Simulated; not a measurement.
GaN:
```
GaN
1.0
    0.00000     2.10995     2.10995
    2.10995     0.00000     2.10995
    2.10995     2.10995     0.00000
Ga N
1 1
Direct
  0.00000   0.00000   0.00000
  0.50000   0.50000   0.50000
```

This is the PBEsol-relaxed structure.

Q: All from the unnamed program at the PBEsol level (PAW), unless another level is named. Predict the Poisson's ratio.

A: 0.23.

Q: What about the elastic constants (relaxed ions, GPa)?

A: C11 = 360, C12 = 169, C44 = 216.

Space group Fm-3m (rock salt). This is a known high-pressure phase of the composition, computed here at zero pressure and temperature. The PBEsol relaxation kept the symmetry of its start; its stability against distortions is not shown here.

Potentials: the earlier of the program's two PAW sets. The files were generated under PBE; for other functionals the program regenerates the frozen cores, and for LDA and PBEsol the local potential too.
